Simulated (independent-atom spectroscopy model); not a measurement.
Simulated ion backscattering from a thin film (Rutherford cross sections with L'Ecuyer screening, mean atomic weights, no energy loss or resonances); ideal resolution, and atoms about as light as the ion give no peak. Conditions: 2 MeV ⁷Li ions, scattering angle 120°.

Question: Which composition gives this spectrum?

```
energy (keV)  relative intensity
        1434               100.0
        1495                54.2
        1572                19.1
```

In this model the signal per atom, relative to the largest, is 0.580 for the peak at 1434, 0.708 for the peak at 1495, 1.00 for the peak at 1572.

A. SrCuGe
B. SrCu₂Ge₂
C. SrCu₉Ge₄
D. Sr₂Cu₁₁Ge₆

Answer: C. Assignments: 1434 Cu, 1495 Ge, 1572 Sr. Intensity over signal per atom gives Cu 100.0/0.580 ≈ 170, Ge 54.2/0.708 ≈ 77, Sr 19.1/1.00 ≈ 19, in the ratio 9 : 4 : 1.
